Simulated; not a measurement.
# Te$_{8}$MoW$_{3}$ (P-6m2) at 3 levels of theory

One geometry, relaxed with PBE; plane waves with PAW potentials, scalar-relativistic. No spin polarisation. Gaps are the least over mesh and band path; pressure is positive in compression.

```cif
data_structure
_symmetry_space_group_name_H-M 'P-6m2'
_symmetry_Int_Tables_number 187
_cell_length_a 3.5577
_cell_length_b 3.5577
_cell_length_c 35.0587
_cell_angle_alpha 90.000
_cell_angle_beta 90.000
_cell_angle_gamma 120.000
_cell_volume 384.30
loop_
_atom_site_label
_atom_site_type_symbol
_atom_site_symmetry_multiplicity
_atom_site_Wyckoff_symbol
_atom_site_fract_x
_atom_site_fract_y
_atom_site_fract_z
_atom_site_occupancy
Te1 Te 2 h 0.33333 0.66667 0.94825 1
Te2 Te 2 h 0.33333 0.66667 0.19826 1
Te3 Te 2 h 0.33333 0.66667 0.44846 1
Te4 Te 2 h 0.33333 0.66667 0.69825 1
Mo1 Mo 1 b 0.00000 0.00000 0.50000 1
W1 W 2 g 0.00000 0.00000 0.75000 1
W2 W 1 a 0.00000 0.00000 0.00000 1
```

| level | cutoff (eV) | k mesh | gap (eV) | pressure (GPa) |
| --- | --- | --- | --- | --- |
| PBE | 420 | 12×12×1 | 0.87 | 0.0 |

Task: What comes out on the same cell with r2SCAN, PBEsol?

Result:
```csv
level,cutoff (eV),k mesh,gap (eV),pressure (GPa)
r2SCAN,500,12×12×1,0.94,-1.0
PBEsol,420,12×12×1,0.88,-2.9
```

Spin-orbit coupling matters for the bands of heavy elements and is left out. The cell holds layers, chains or molecules and no dispersion correction was added, so their binding is poorly described.

The cell was found from a structure generator's guess, not taken from experiment.

Wall times with 12 atoms in the input, where recorded: PBE cell relaxation, 3.3 min; PBEsol single point, 4.8 min; PBE single point, 5.4 min; r2SCAN single point, 7.8 min. They ran on 4 threads of Intel Xeon at 2.5 GHz (Skylake/Cascade Lake). The times give a sense of scale, and aren't a controlled comparison. The hosts were shared with other jobs. The program was a development build.
